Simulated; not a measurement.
Here is the system:

SrO$_{2}$ (space group I4/mmm)

```
CELL_PARAMETERS angstrom
     -1.73775     1.73775     3.23088
      1.73775    -1.73775     3.23088
      1.73775     1.73775    -3.23088
ATOMIC_POSITIONS crystal
  Sr 0.00000 0.00000 0.00000
  O  0.38711 0.38711 0.00000
  O  0.61289 0.61289 0.00000
```

The atoms are displaced by Q × the pattern below (from a DFPT mode at Γ, largest move 1; Q in Å), at fixed cell. It is one choice among 2 degenerate patterns.

| atom | x | y | z |
|---|---|---|---|
| Sr1 | 0.000 | 0.365 | 0.000 |
| O2 | 0.000 | -1.000 | 0.000 |
| O3 | 0.000 | -1.000 | 0.000 |

Calculation: LDA (plane waves to 420 eV, PAW, scalar-relativistic). k mesh 13×13×13 (Γ-centred), Fermi-Dirac smearing 0.05 eV. Energies are smeared free energies. SrO2 was relaxed with its symmetry unable to fall. The zero of ΔE is the undisplaced structure.

The scan covers Q from -0.100 to 0.100 Å in 13 points.

Q: Is the energy the same for equal positive and negative displacements?

A: Even: the same for both signs.

Q: Is this a single well or a double well?

A: A single well with its minimum at or next to zero displacement.

Q: Which space group does the distorted structure have?

A: Imm2 (No. 44), lowered from I4/mmm.

Q: What is the energy change at Q = 0.100 Å?

A: 38.0 meV/cell.

Q: What harmonic wavenumber does the curvature at Q = 0 give?

A: 215 cm⁻¹.

(A displaced cell: forces are minus the slopes of the energy, force constants its curvatures, and phonons follow from these.)
